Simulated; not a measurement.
GdN:
```
GdN
1.0
    0.00000     2.46134     2.46134
    2.46134     0.00000     2.46134
    2.46134     2.46134     0.00000
N Gd
1 1
Direct
  0.00000   0.00000   0.00000
  0.50000   0.50000   0.50000
```
Starting moments (μB, in the order of the atoms N Gd): -0.1 7.1.

Relaxed with PBEsol. Special points in fractions of this cell's reciprocal vectors: Γ (0.000, 0.000, 0.000); X (0.500, 0.000, 0.500); U (0.625, 0.250, 0.625); K (0.375, 0.375, 0.750); L (0.500, 0.500, 0.500); W (0.500, 0.250, 0.750).

### Question
List the band energies nearest the Fermi level at these points for PBEsol in a plane-wave PAW code.

### Answer
In eV from the Fermi level; about four levels below and three above (degenerate sets whole), none deeper than 8.9 eV; … stands for higher levels left out; points with the same levels are listed once.

```csv
k,below,above
Γ ↑,-3.28 -3.01 -3.01 -3.01,0.23 0.23 0.23
X ↑,-1.50 -0.76 -0.21 -0.21,6.59 6.79 …
U ↑,-3.07 -3.07 -2.35 -1.70 -1.41,1.87 5.84 6.77
L ↑,-3.01 -3.00 -2.85 -2.85,5.12 5.93 5.93
W ↑,-3.02 -2.14 -1.71 -1.71,3.49 3.49 7.01
Γ ↓,-1.03 -1.03 -1.03,1.64 2.23 2.23 2.23
X ↓,-1.13 -0.92 -0.92 -0.04,1.95 2.01 2.07 2.07
U ↓,-2.41 -1.73 -1.35,1.35 1.94 1.95
L ↓,-4.36 -2.72 -2.72,1.79 1.90 1.90
W ↓,-2.68 -1.42 -1.42,1.72 1.72 2.03 2.03
```

Space group Fm-3m (rock salt). The cell was relaxed with PBEsol under the symmetry of its start. The final state is ferromagnetic, chosen from 3 collinear starts compared on coarse meshes (ties went to the first, and starts can fall back to one state), not a proven ground state. The 4f shell is in the valence, and the state reached may lie above the lowest one. No Hubbard U is applied. A small band overlap can be real or an error of a semilocal functional. Spin–orbit coupling is left out wherever it is not named.

Potentials: the later of the program's two PAW sets.
